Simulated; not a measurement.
Level of theory: DFT, PBEsol, scalar-relativistic, collinear spin; plane waves to 420 eV with PAW datasets, Γ-centred 10×10×10 mesh, 0.05 eV Gaussian smearing. The datasets are the program's generated set soft_2.

A compound XTlS2 has these computed properties.

| Quantity | Value |
| --- | --- |
| Space group | R-3m (No. 166) |
| Conventional cell | a = 4.034 Å, b = 4.034 Å, c = 22.061 Å, α = 90.00°, β = 90.00°, γ = 120.00° |
| Volume | 25.90 Å³/atom |
| Band gap | 0.50 eV |
| Smallest direct gap | 0.72 eV (over both spins) |
| Magnetic state | ferromagnetic (the only order tried) |
| Site spin moments | X 6.57 μB |
| Spin moment of the cell | 7.00 μB |
| f electrons (orthogonalised atomic orbitals) | X 7.19 |

Sites: Tl on 3b, X on 3a, S on 6c.

Problem. Which element is X?
A. Ra
B. Cm
C. Pa
D. Ac

Solution. B. X is Cm, so the compound is CmTlS2.

This is a trial structure made by placing the elements on a prototype's sites, so it needn't be the stable form.

Semilocal functionals without a U place occupied f levels too high and empty ones too low, so gaps that touch them come out too small. Spin–orbit coupling, which matters for such heavy elements, is left out. The run wasn't fully tested for a lower electronic state. Site moments are of spin, integrated over atomic spheres. Only parallel moments were tried, so the real magnetic order may be another.

Timing: a run of the calculation behind this (4 atoms in its input, 2 SCF iterations) took 36 s on 4 threads of Intel Xeon Platinum 8488C (Sapphire Rapids), with a peak memory of 1.8 GiB. Launch command: `dft run input.yaml --threads 4 --pin off --max-ram 4096MiB --backend cpu --events-out ev --progress --plain --runs-dir out`. The host was shared, so the time is rough. The program was a development build.
